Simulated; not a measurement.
In LDA (plane waves, PAW), SiTe₂ in the CdI2 type structure (P-3m1) relaxes to a = 3.722 Å, c = 6.547 Å. Si has 6 nearest neighbours from 2.69 Å (octahedral); Te has 3 nearest neighbours from 2.69 Å (trigonal pyramidal). Against the elements it lies at 0.024 eV/atom, with no fitted shifts.

Electronic character: metallic (no gap).

The highest mode at Γ lies at 301 cm⁻¹.

The first step of the workflow began from a Materials Project structure, measured or hypothetical; the Crystallography Open Database files this formula in space group No. 164, but the cells were not matched. Whether it is the stable phase at ambient conditions was not checked. The LDA relaxation kept the symmetry of its start; whether a distortion lowers the energy is not shown. A crystal of weakly bound layers computed without a dispersion correction: the cell and the soft elastic constants depend strongly on that. As this level gives no gap, phonon frequencies hold no LO–TO term and depend on the k-mesh and smearing (Fermi–Dirac, 0.1 eV here). The references are the lowest solids computed at this level, not always the standard phases. Spin–orbit coupling is left out wherever it is not named.

Potentials: the later of the program's two PAW sets.
